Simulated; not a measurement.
Al(CH3)2Cl on a (111) slab of Al (Fm-3m (No. 225)), 3 planes, outer planes Al (top) and Al (bottom), 1 a cell of 61.8 Å², relaxed and still whole (its atoms last):

```
CELL_PARAMETERS angstrom
8.44864 0.00000 0.00000
-4.22432 7.31673 0.00000
0.00000 0.00000 26.58126
ATOMIC_POSITIONS crystal
Al 0.22222 0.11111 0.30096
Al 0.22222 0.44444 0.30096
Al 0.22222 0.77778 0.30096
Al 0.55556 0.11111 0.30096
Al 0.55556 0.44444 0.30096
Al 0.55556 0.77778 0.30096
Al 0.88889 0.11111 0.30096
Al 0.88889 0.44444 0.30096
Al 0.88889 0.77778 0.30096
Al 0.44511 0.22000 0.39062
Al 0.44396 0.55183 0.39016
Al 0.44406 0.88793 0.39130
Al 0.77554 0.22004 0.39084
Al 0.77602 0.55158 0.39017
Al 0.77937 0.88700 0.39011
Al 0.10864 0.21671 0.39044
Al 0.10853 0.55177 0.39007
Al 0.10858 0.88734 0.39004
Al 0.66993 0.33651 0.49220
Al 0.66713 0.66453 0.47852
Al 0.66792 0.99694 0.47947
Al 0.99820 0.33121 0.47863
Al 0.99999 0.66510 0.47844
Al 0.00010 0.99825 0.47941
Al 0.33566 0.33096 0.47883
Al 0.33189 0.66185 0.47881
Al 0.33155 0.99740 0.47930
Al 0.51399 0.02033 0.57280
C 0.66442 0.92540 0.60295
H 0.64776 0.92524 0.64410
H 0.61948 0.78425 0.59134
H 0.81071 0.00955 0.59442
C 0.26681 0.94010 0.59998
H 0.17062 0.79442 0.59317
H 0.28358 0.96079 0.64104
H 0.20457 0.01885 0.58605
Cl 0.67415 0.33448 0.58359
```

Computed with DFT PBE+D3(BJ), scalar-relativistic, plane waves, PAW. Settings: cutoff 420 eV, Γ-centred mesh 3×3×1 on the computed 37-atom cell, Gaussian smearing of 0.10 eV; no spin polarisation. The cell repeats along c with a dipole correction in the vacuum.

It binds with 1.19 eV a molecule against the clean slab and the free molecule (no zero-point or thermal terms); its shortest contact is Cl–Al 2.43 Å. Take first-order desorption with no barrier to adsorption, no reaction on the face and an assumed prefactor of 10^13 s⁻¹.

Q: How long does a molecule stay at 300 K?

A: τ = ν⁻¹·exp(E/k_BT) with k_BT = 0.0259 eV: E/k_BT = 46.0, so τ ≈ 1×10^7 s. It outlasts a purge of seconds.

Q: Where does its peak lie in a desorption experiment heated at 1 K/s?

A: The peak obeys E/(k_B·T_p²) = (ν/β)·exp(−E/k_BT_p). Solving gives T_p ≈ 425 K (E/k_BT_p = 32.5). An error of 0.1 eV in E moves it by about 36 K, and larger molecules have larger prefactors, which lowers it.

Q: Is this physisorption or chemisorption?

A: The tightest contact, Cl–Al 2.43 Å, is 1.09 times the sum of covalent radii, and deformation and lateral interaction add up to +0.79 eV. This is chemisorption.

The molecule may also break up before it leaves, which wasn't tried.

Spin polarisation was left out, and a magnetic state may lie lower.

Wall-clock times, where recorded: PBE+D3(BJ) cell relaxation, 2.6 s on 2 threads; PBE+D3(BJ) single point (3 runs, 10 to 37 atoms), 8.3 to 30 s each on 4 threads; PBE+D3(BJ) relaxation (3 runs, 10 to 37 atoms), 14 s to 24 min each on 4 threads. They ran on various Arm Neoverse and Intel Xeon processors. Launch command of the longest: `dft run input.yaml --threads 4 --pin off --max-ram 10240MiB --backend cpu --events-out ev --progress --plain --runs-dir out`. Each time covers all that its run computed. The hosts were shared with other jobs. The program was a development build.
